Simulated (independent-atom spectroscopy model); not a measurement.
**X-ray reflectivity of Sn / Si**

Calculated: specular X-ray reflectivity by Parratt recursion with Névot-Croce roughness and Henke factors; no beam divergence or background; θ is the grazing angle of incidence, not 2θ. Photon energy 10000 eV; layers from the top.

```
layer  density (g/cm³)  thickness (nm)  roughness of its top (nm)
   Sn             6.77             4.2                        0.6
   Si             2.33       substrate                       0.75
```

(θ (°), log₁₀ R): (0.100, -0.03), (0.150, -0.05), (0.200, -0.37), (0.250, -0.66), (0.300, -0.90), (0.350, -1.11), (0.400, -1.33), (0.450, -1.55), (0.500, -1.77), (0.550, -2.01), (0.600, -2.27), (0.650, -2.54), (0.700, -2.85), (0.750, -3.18), (0.800, -3.55), (0.850, -3.90), (0.900, -4.11), (0.950, -4.13), (1.000, -4.09), (1.050, -4.05), (1.100, -4.06), (1.150, -4.10), (1.200, -4.17), (1.250, -4.27), (1.300, -4.40), (1.350, -4.55), (1.400, -4.72), (1.450, -4.92), (1.500, -5.13), (1.550, -5.36), (1.600, -5.58), (1.650, -5.79), (1.700, -5.96), (1.750, -6.07), (1.800, -6.15), (1.850, -6.22), (1.900, -6.29), (1.950, -6.37), (2.000, -6.47), (2.050, -6.59), (2.100, -6.72), (2.150, -6.87), (2.200, -7.03), (2.250, -7.20), (2.300, -7.39), (2.350, -7.57), (2.400, -7.76), (2.450, -7.94), (2.500, -8.11), (2.550, -8.27)

The reflectivity stays below one half from 0.2° on. Away from its ends the grid shows 1 minimum deeper than 0.02 in log₁₀ R, and log₁₀ R is -8.3 at 2.55°.
